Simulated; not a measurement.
# MgAu and its competing phases

The calculation used an electronic-structure code, DFT PBE, scalar-relativistic, plane waves, PAW. All cells share a 420 eV cutoff and Γ-centred k meshes spaced at most about 0.3 Å⁻¹ (about 0.25 or finer for metals, 2π included). No spin polarisation.

Formation energies are uncorrected and refer to the elements' standard structures at the same level.

These are static total energies at zero pressure. These runs have no spin–orbit coupling, which can matter for Au.

The competitors are the elements and 7 reference phases of this chemical system (from databases or known types: Mg2Au, Mg3Au, Mg3Au13, MgAu, MgAu2, MgAu3, MgAu5), relaxed at the same level; some compounds that the Crystallography Open Database lists (Mg13Au41) aren't among them, so the margin is a lower bound.

The candidate was reached from: ordered superstructure of hcp with vacancies.

```xyz
2
Lattice="2.9392 0.0000 0.0000 -1.4696 2.5454 0.0000 0.0000 0.0000 5.5413" Properties=species:S:1:pos:R:3 pbc="T T T"
Mg    0.0000    0.0000    0.0000
Au    0.0000    0.0000    2.7706
```

**Question.** Is it stable, and against what?

**Answer.** Not the lowest form: another structure of the same formula lies lower. Its formation energy is 0.028 eV/atom. The lowest competing phase at this composition is this:

| phase | space group | source | share of atoms | ΔE_f (eV/atom) |
| --- | --- | --- | --- | --- |
| MgAu | Pm-3m (No. 221) | COD | 1.0000 | -0.612 |

The candidate lies 0.64 eV/atom above this phase. Its margin to the true hull is at least that. The candidate matches no cell in the subsets of the Crystallography Open Database and the Materials Project at hand. A phase this far over the hull is unlikely to be made.
